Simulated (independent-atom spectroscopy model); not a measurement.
Simulated: angle-resolved photoelectron peak ratio of a uniform film on a substrate, with effective attenuation lengths from TPP-2M inelastic mean free paths (nominal band gaps) corrected for elastic scattering by the single-scattering albedo, Dirac-Hartree-Slater cross sections, magic-angle geometry in the dipole approximation. Angles are from the surface normal. Film GaAs (5.06 g/cm³) on Si (2.33 g/cm³), photon energy 1486.7 eV, peaks Ga 2p3/2 (film) and Si 2s (substrate).

Attenuation lengths: 0.846 nm for the film peak in the film, 2.38 nm for the substrate peak in the film and 2.75 nm in the substrate.

Q: The model is R = R∞·[1 − exp(−d/(L_f cos θ))]/exp(−d/(L_s cos θ)), with L_f and L_s the lengths of the film and substrate peaks in the film, and R∞ = 2.890 the ratio of the two bulk signals. How thick is the film?

```
emission angle (°)  film/substrate ratio
                 0                  3.05
                10                  3.10
                20                  3.24
                30                  3.50
                40                  3.94
                45                  4.26
                50                  4.68
                55                  5.25
```

A: d = 1.0 nm. At normal emission 1 − exp(−d/L_f) = 0.693 and exp(−d/L_s) = 0.657, which gives R ≈ 3.05.
